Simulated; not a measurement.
Al3BC (space group P6_3/mmc)

```xyz
10
Lattice="3.4565 0.0000 0.0000 -1.7283 2.9934 0.0000 0.0000 0.0000 11.4027" Properties=species:S:1:pos:R:3 pbc="T T T"
Al     1.7283     0.9978    10.5401
Al     0.0000     1.9956     0.8626
Al     0.0000     1.9956     4.8387
Al     1.7283     0.9978     6.5640
Al     0.0000     0.0000     8.5520
Al     0.0000     0.0000     2.8507
B      0.0000     0.0000     0.0000
B      0.0000     0.0000     5.7014
C      0.0000     1.9956     2.8507
C      1.7283     0.9978     8.5520
```

The slice is a (0001) plane (indices of the conventional cell) through the point (0.000, 0.000, 0.000) (fractional), spanned by u = [110] and v = [1 -1 0] in vectors of this cell: u (3.46 Å) and v (5.99 Å, at 90° to u). It covers one period; positions are fractions (u, v).

These are LDA (plane waves to 420 eV, PAW, scalar-relativistic) values and carry that method's errors. k mesh 11×11×3. These are valence fields of a PAW run, semicore shells included where kept as valence: close to a nucleus they are smooth pseudo fields. Al3BC was relaxed with its symmetry unable to fall. This structure of Al3BC comes from the Materials Project and wasn't matched to a measured cell, so whether it has been observed is unchecked.

**Question.** Sketch the electron localisation function (ELF) on this plane as a map.

**Answer.** 
```
|xxxx6699998866556688999966xx|
|4466889999885533558899998866|
|9999999999662211226699999999|
|9999998877441100114477889999|
|8888776655332211223355667788|
|5555555555555555555555555555|
|1122335566778888887766553322|
|0011447788999999999988774411|
|1122669999999999999999996622|
|3355889999886644668899998855|
|556688999966xxxxxx6699998866|
|556688999944xxxxxx4499998866|
|556688999966xxxxxx6699998866|
|3355889999886644668899998855|
|1122669999999999999999996622|
|0011447788999999999988774411|
|1122335566778888887766553322|
|5555555555555555555555555555|
|8888776655332211223355667788|
|9999998877441100114477889999|
|9999999999662211226699999999|
|4466889999885533558899998866|
|xxxx6699998866556688999966xx|
|xxxx4499998866556688999944xx|
```
Scale: ten equal steps from 0.15 (start of '0') to 0.80 (end of '9'), in the order '0123456789'. Values: electron localisation function (ELF). The map has 14 points along u (two characters each, u = 0 at the left) and 24 along v (v = 0 in the bottom row). Points within 0.4 Å of a nucleus are blanked (x), as the pseudised field means little there.
